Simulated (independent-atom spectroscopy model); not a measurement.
# Ion backscattering of DyFe₆Sn₄Ge₂

Material: DyFe₆Sn₄Ge₂, density 8.827 g/cm³ (from a DFT-relaxed cell). Calculated for a thin film: kinematic factor at the mean atomic weight, Rutherford cross section in the laboratory frame with L'Ecuyer screening, area = atoms × cross section. Energy loss, isotope splitting and nuclear resonances are left out, resolution is ideal, and atoms about as light as the ion give no peak.

Conditions: 0.2 MeV ¹H ions, scattering angle 165°.

```
energy (keV)  assignment  relative intensity  kinematic factor  cross section (b/sr)
       186.3          Fe                41.7            0.9315                  22.2
       189.4          Ge                20.9            0.9469                  33.5
       193.4          Sn               100.0            0.9672                  80.0
       195.2          Dy                42.6            0.9759                   136
```
